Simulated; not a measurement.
LiNbO2, in the lowest of the structures calculated here: P6₃/mmc (No. 194), hP8; a = 2.892 Å, b = 2.892 Å, c = 10.393 Å, α = 90.00°, β = 90.00°, γ = 120.00°; Li 2a (0.000, 0.000, 0.000); Nb 2d (0.667, 0.333, 0.250); O 4f (0.333, 0.667, 0.123). These are PBEsol (plane waves to 420 eV, PAW, scalar-relativistic) values and carry that method's errors. Element references, the lowest calculated here: Nb (Im-3m), Li (Fm-3m, not the ambient form), O (C2/m, ferromagnetic, forced by one molecule a cell; α-O2 is antiferromagnetic); gases are represented by their molecular solids.

Task: Give the formation energy of this P6₃/mmc form of LiNbO2 from the elements at the level PBEsol.

Result: -2.49 eV/atom.

Task: Is it stable against the other phases calculated?

Result: Yes: the most favourable decomposition, LiNbO2 → 0.6 LiNbO3 + 0.2 Li2O + 0.4 Nb (LiNbO3 R3c, Li2O Fm-3m, Nb Im-3m), costs 0.24 eV/atom.

Task: Over what range of chemical potentials is LiNbO2 stable among the phases calculated here? Give the corners of its window as Δμ = μ − μ(element).

Result: 
```
in equilibrium with  Δμ(Li) (eV)  Δμ(Nb) (eV)  Δμ(O) (eV)
-------------------  -----------  -----------  ----------
Nb + Li2O                   -0.4          0.0        -4.8
Nb + Nb2O5                  -2.4          0.0        -3.8
LiNbO3 + Li2O               -1.2         -2.4        -3.2
Nb2O5 + LiNbO3              -2.1         -1.5        -3.2
```

At every corner Σ nΔμ equals the formation energy, about -9.9 eV per formula unit; the corners carry a numerical error of a few 0.01 eV, and PBEsol's own error for oxides measured against O2, which is much larger, comes on top.

This is the hull of the energies calculated here, no anion corrections; phases that were not calculated are missing from it. The known compounds NbO, NbO2 and Li3NbO4 are among the missing, so the true window can be narrower, with other neighbours (Nb and Nb2O5 do not coexist in reality, as the lower oxides lie between them), and the decomposition cost smaller. Values are rounded to 0.01 eV/atom. The compounds carry no spin polarisation.
